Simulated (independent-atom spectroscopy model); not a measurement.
Calculated: specular X-ray reflectivity by Parratt recursion with Névot-Croce roughness and Henke factors; no beam divergence or background; θ is the grazing angle of incidence, not 2θ. Photon energy 8047.8 eV (λ = 1.5406 Å).

Problem. A film of V lies on MgO (density 3.58 g/cm³, roughness 0.11 nm). What thickness, density and surface roughness give this curve?

(θ (°), log₁₀ R): (0.100, -0.03), (0.150, -0.04), (0.200, -0.06), (0.250, -0.10), (0.300, -0.30), (0.350, -0.53), (0.400, -0.82), (0.450, -1.20), (0.500, -1.68), (0.550, -2.21), (0.600, -2.45), (0.650, -2.35), (0.700, -2.29), (0.750, -2.33), (0.800, -2.47), (0.850, -2.69), (0.900, -3.02), (0.950, -3.43), (1.000, -3.67), (1.050, -3.53), (1.100, -3.36), (1.150, -3.29), (1.200, -3.33), (1.250, -3.45), (1.300, -3.68), (1.350, -4.03), (1.400, -4.52), (1.450, -4.69), (1.500, -4.36), (1.550, -4.14), (1.600, -4.05), (1.650, -4.07), (1.700, -4.19), (1.750, -4.42), (1.800, -4.82), (1.850, -5.54), (1.900, -5.76), (1.950, -5.11), (2.000, -4.81), (2.050, -4.69), (2.100, -4.70), (2.150, -4.81), (2.200, -5.04), (2.250, -5.44), (2.300, -6.29), (2.350, -6.69), (2.400, -5.74), (2.450, -5.40), (2.500, -5.26), (2.550, -5.25)

Solution. The curve was made with thickness 9.62 nm, density 5.97 g/cm³ and roughness 0.48 nm. In a fit the fringe spacing fixes the thickness, the fringe contrast, and the critical angle where the film's is the higher one, the density, and the decay at high angle the roughness. Three successive clear minima on this grid, from 1.45° to 2.35°, give λ/(2Δsin θ) ≈ 9.8 nm without a refraction correction.
